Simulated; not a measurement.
## RaIn3 in the BiF3-type structure

The computed numbers are results of PBEsol, scalar-relativistic (no spin polarisation) in a plane-wave PAW code at 600 eV, Γ-centred 8×8×8 mesh, 0.05 eV Gaussian smearing; PAW files: the program's generated set soft_2.

Space group Fm-3m (No. 225). a = 7.902 Å, b = 7.902 Å, c = 7.902 Å, α = 90.00°, β = 90.00°, γ = 90.00°
```
atom  site  symmetry       x       y       z
  Ra    4a      m-3m  0.0000  0.0000  0.0000
  In    4b      m-3m  0.5000  0.0000  0.0000
  In    8c      -43m  0.2500  0.7500  0.7500
```

The start was a prototype's sites filled with these elements, not a measured cell.

The cell above was scaled in volume, its shape and atoms being fixed by the lattice's symmetry. Energies are counted from the cell above.

Cell and atoms are those of this level's equilibrium.

```tsv
V (Å³/atom)	ΔE (meV/atom)	P (GPa)
29.61	?	?
30.22	1.4	0.74
30.84	0.0	0.02
31.46	1.2	-0.61
32.07	4.7	-1.17
```

Fill in the withheld row.

ΔE (meV/atom): 5.7, P (GPa): 1.55.

What do the points give for the equilibrium volume, the bulk modulus and its pressure derivative (third-order Birch–Murnaghan)?

V0 = 30.85 Å³/atom, B0 = 34 GPa, B0′ isn't fixed: the energies give 5.6, and a fit of the pressures differs by over 0.35.

B0·V0 = 33.5 GPa × 30.85 Å³ = 6.45 eV/atom sets the scale: near the minimum ΔE ≈ ½ B0 V0 x², with x = V/V0 − 1, and a pressure of 0.3 GPa squeezes the volume by about 1 %. At the ends of the curve: x = −4.0 % predicts 5.2 meV/atom and the run gives 5.7; x = +4.0 % predicts 5.1 meV/atom and the run gives 4.7. Compression costs more and expansion less than the parabola says, since the crystal stiffens as it shrinks; B0′ measures that.

These numbers lack spin–orbit coupling. The run is a metal.

Cost: 5 of the runs behind this (PBEsol single point; inputs of 4 atoms) took 4.2 to 19 s of wall time each (median 4.8 s), on 4 threads (processor not recorded). The program was a development build.
